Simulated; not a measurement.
TaGe3W2: balancing the decomposition

These are results of DFT PBE, scalar-relativistic, plane waves, PAW, not measurements. Settings: cutoff 420 eV, Γ-centred meshes spaced at most about 0.3 Å⁻¹, and about 0.25 Å⁻¹ or finer for metals (2π included), Gaussian smearing. No spin polarisation.

Energies over the elements count from the elements' standard structures at the same level, with no fitted energy shifts.

These are static total energies at zero pressure. Spin–orbit coupling, which can matter for Ta and W, is left out.

A trial structure of TaGe3W2 (reached from: Mn3CoAs2 type (P-4m2); relaxed: space group P-4m2 (No. 115), a = 3.697 Å, c = 7.615 Å) has a formation energy of 0.328 eV/atom. At its composition the lowest mixture among the elements and 8 reference phases computed alike (others may be missing) consists of these:

```
         phase   source  ΔE_f (eV/atom)
    Ge (solid)  element          -0.003
     W (solid)  element           0.000
TaGe2 (P6_222)      COD          -0.223
```

The lowest database cell of Ge (-0.003) lies slightly below the reference, hence the non-zero entry.

Problem. Write the balanced decomposition and find its energy per atom, per formula unit and per mole of formula units.

Solution. Balancing Ta, Ge and W gives TaGe3W2 → Ge + 2 W + TaGe2. The left side holds 6 atoms, and the products take 1/6 (Ge), 2/6 (W) and 3/6 (TaGe2) of them. The mixture therefore lies at 1/6 × (-0.003) + 2/6 × (0.000) + 3/6 × (-0.223) = -0.112 eV/atom. The reaction energy is -0.112 − (0.328) = -0.440 eV/atom. Times 6 atoms that is -2.640 eV per TaGe3W2, and times 96.485 it is -255 kJ per mole of TaGe3W2. Decomposition is downhill, so the trial structure is unstable against this mixture.
